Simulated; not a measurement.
Data:

Starting cell, SnS₂ (CdI2 type):

```
SnS2
1.0
    7.33890     0.00000     0.00000
   -1.83473     3.17784     0.00000
    0.00000     0.00000     5.80763
Sn S
2 4
Direct
  0.00000   0.00000   0.00000
  0.50000   0.00000   0.00000
  0.16667   0.66667   0.25455
  0.66667   0.66667   0.25455
  0.33333   0.33333   0.74545
  0.83333   0.33333   0.74545
```

Scan: atom 1 (Sn, nearest neighbour S at 2.583 Å; its periodic images, 3.7 Å or more away, move with it) is displaced along Cartesian [111], direction (0.577, 0.577, 0.577) in Cartesian axes, by s. The other atoms stay.

The numbers are results of PBE-D3(BJ) (plane waves to 420 eV, PAW, scalar-relativistic), not measurements. k mesh 4×8×5 (Γ-centred), Fermi-Dirac smearing 0.05 eV. The energy includes the smearing's −TS. SnS2 was relaxed with its symmetry unable to fall. The PAW data are the program's earlier set. ΔE is measured from the undisplaced structure.

The scan covers s from -0.260 to 0.260 Å in 11 points.

Task: Is this a single well or a double well?

Result: A single well with its minimum at or next to zero displacement.

Task: Is the energy the same for equal positive and negative displacements?

Result: Even: the same for both signs. With its periodic images moving along, the atom's site symmetry in this cell is 2/m.

Task: What is the force constant k = d²E/ds² of this move at s = 0?

Result: 13.8 eV/Å².

(A displaced cell: forces are minus the slopes of the energy, force constants its curvatures, and phonons follow from these.)
